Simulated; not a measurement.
Total density of states per atom from PBE in a plane-wave PAW code, in 0.25 eV bins, energy from the Fermi level:

```
E (eV)  states/eV/atom
------  --------------
-7.90             0.00
-7.65             0.00
-7.40             0.00
-7.15             0.00
-6.90             0.00
-6.65             0.00
-6.40             0.00
-6.15             0.00
-5.90             0.00
-5.65             0.00
-5.40             0.00
-5.15             0.23
-4.90             1.86
-4.65             0.58
-4.40             0.63
-4.15             1.55
-3.90             0.33
-3.65             0.50
-3.40             0.68
-3.15             0.51
-2.90             0.46
-2.65             0.57
-2.40             0.66
-2.15             0.80
-1.90             0.87
-1.65             0.44
-1.40             0.00
-1.15             0.03
-0.90             0.11
-0.65             0.28
-0.40             0.35
-0.15             0.52
0.10              0.48
0.35              0.58
0.60              1.11
0.85              0.95
1.10              0.92
1.35              0.16
1.60              1.08
1.85              0.71
2.10              0.44
2.35              0.84
2.60              1.00
2.85              0.49
3.10              0.28
3.35              0.42
3.60              0.77
3.85              0.97
4.10              0.83
```

Problem. Which of these materials gives this?
(A) NbAs4Si2, MA2Z4 (prismatic core, outer Z over the empty site)-type layer
(B) TaAs4Ge2, MA2Z4 (prismatic core, outer Z over the empty site)-type layer
(C) HfAs4Ge2, MA2Z4 (octahedral core, outer Z over the far inner Z)-type layer
(D) As, P-42_1m layer

Solution. D, As, P-42_1m layer

The layer was typed in or built on a layer type; whether it exists free-standing was not checked. The cell was relaxed with PBE under the symmetry of its start; whether a distortion lowers the energy is not shown. Spin–orbit coupling is left out wherever it is not named.

Potentials: the later of the program's two PAW sets.
